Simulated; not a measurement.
## Lu₃Th

The computed numbers are results of PBEsol, scalar-relativistic (no spin polarisation) in a plane-wave PAW code at 420 eV, 10×10×10 k-mesh, Gaussian smearing of 0.05 eV. The datasets are the program's generated set soft_2.

```yaml
crystal:
  lattice:
    - [-2.45635, 2.45635, 4.74346]
    - [2.45635, -2.45635, 4.74346]
    - [2.45635, 2.45635, -4.74346]
  atoms:
    - { symbol: Lu, position: [0.75000, 0.25000, 0.50000] }
    - { symbol: Lu, position: [0.25000, 0.75000, 0.50000] }
    - { symbol: Lu, position: [0.50000, 0.50000, 0.00000] }
    - { symbol: Th, position: [0.00000, 0.00000, 0.00000] }
```

The chain of runs began from a structure of the Materials Project database, expanded in volume; all values here are this work's own. Such entries can be computed or ordered models and not known phases.

The pressure at this geometry is -0.3 GPa.

Question: Which orbitals carry the states at the Fermi level, and how many states are there?

Answer: Within 0.1 eV of it: Lu 5d 55 %, Th 6d 27 %, Th 5f 11 % (shares among the projected shells; no valence p shell of Lu is among them; no valence p shell of Th is among them). Semilocal functionals place a filled 4f shell too near the Fermi level, by some eV. The density of states at the Fermi level is about 5.8 states/eV per cell, averaged over 0.3 eV.

Density of states (tetrahedra, averaged over 0.3 eV; states/eV per cell of 4 atoms; energy in eV from the Fermi level; projections on Löwdin-orthogonalised atomic orbitals, summed over sites):

| E | total | Lu 4f | Lu 5d | Th 5f | Th 6d | Lu 6s |
| --- | --- | --- | --- | --- | --- | --- |
| -5.80 | 0.0 | 0.0 | 0.0 | 0.0 | 0.0 | 0.0 |
| -5.50 | 0.2 | 0.0 | 0.0 | 0.0 | 0.0 | 0.1 |
| -5.20 | 0.3 | 0.0 | 0.0 | 0.0 | 0.0 | 0.2 |
| -4.90 | 2.5 | 2.1 | 0.0 | 0.0 | 0.0 | 0.2 |
| -4.60 | 138.3 | 137.6 | 0.1 | 0.0 | 0.1 | 0.3 |
| -4.30 | 0.6 | 0.0 | 0.0 | 0.0 | 0.0 | 0.3 |
| -4.00 | 0.7 | 0.0 | 0.1 | 0.0 | 0.0 | 0.4 |
| -3.70 | 0.9 | 0.0 | 0.1 | 0.0 | 0.1 | 0.4 |
| -3.40 | 1.1 | 0.0 | 0.2 | 0.0 | 0.1 | 0.5 |
| -3.10 | 1.8 | 0.0 | 0.5 | 0.0 | 0.4 | 0.7 |
| -2.80 | 2.3 | 0.0 | 0.7 | 0.0 | 0.6 | 0.8 |
| -2.50 | 2.4 | 0.0 | 0.9 | 0.0 | 0.7 | 0.6 |
| -2.20 | 3.1 | 0.0 | 1.3 | 0.0 | 0.9 | 0.6 |
| -1.90 | 3.1 | 0.0 | 1.4 | 0.0 | 0.9 | 0.5 |
| -1.60 | 2.5 | 0.0 | 1.3 | 0.0 | 0.7 | 0.2 |
| -1.30 | 3.1 | 0.0 | 1.7 | 0.1 | 0.7 | 0.1 |
| -1.00 | 4.3 | 0.0 | 2.6 | 0.1 | 1.1 | 0.1 |
| -0.70 | 4.7 | 0.0 | 2.7 | 0.1 | 1.6 | 0.1 |
| -0.40 | 6.1 | 0.0 | 3.4 | 0.3 | 1.9 | 0.1 |
| -0.10 | 6.1 | 0.0 | 3.2 | 0.5 | 1.8 | 0.1 |
| 0.20 | 5.1 | 0.0 | 2.8 | 0.6 | 1.2 | 0.2 |
| 0.50 | 4.9 | 0.0 | 2.6 | 0.8 | 0.9 | 0.2 |
| 0.80 | 5.1 | 0.0 | 2.9 | 1.0 | 0.6 | 0.3 |
| 1.10 | 7.3 | 0.0 | 4.0 | 1.6 | 0.9 | 0.4 |
| 1.40 | 7.1 | 0.0 | 3.2 | 2.0 | 0.9 | 0.3 |
| 1.70 | 11.6 | 0.0 | 3.7 | 6.5 | 0.8 | 0.2 |
| 2.00 | 12.5 | 0.0 | 3.0 | 8.1 | 0.7 | 0.2 |
| 2.30 | 4.0 | 0.0 | 1.4 | 1.9 | 0.5 | 0.0 |
| 2.60 | 8.9 | 0.0 | 2.7 | 5.2 | 0.7 | 0.1 |
| 2.90 | 12.6 | 0.0 | 4.2 | 7.1 | 0.9 | 0.1 |
| 3.20 | 11.2 | 0.0 | 4.2 | 5.5 | 0.8 | 0.2 |
| 3.50 | 4.8 | 0.0 | 2.6 | 1.2 | 0.8 | 0.1 |
| 3.80 | 3.8 | 0.0 | 2.3 | 0.6 | 0.7 | 0.1 |
| 4.10 | 4.4 | 0.0 | 2.8 | 0.7 | 0.7 | 0.1 |
| 4.40 | 4.4 | 0.0 | 2.9 | 0.6 | 0.5 | 0.2 |
| 4.70 | 3.8 | 0.0 | 2.6 | 0.4 | 0.5 | 0.1 |
| 5.00 | 3.5 | 0.0 | 2.4 | 0.2 | 0.5 | 0.1 |

The calculation's cell holds 87 valence electrons, an odd number. Without magnetic order each band takes two, so one stays part-filled and the crystal must be a metal. (Only strong correlation, outside this picture, could make a Mott insulator of it.)

These numbers lack spin–orbit coupling.

The PBEsol single point behind this (4 atoms in its input) took 58 s of wall time on 4 threads (processor not recorded). Command: `dft run input.yaml --threads 4 --pin off --max-ram 4096MiB --backend cpu --events-out ev --progress --plain --runs-dir out`. The program was a development build.
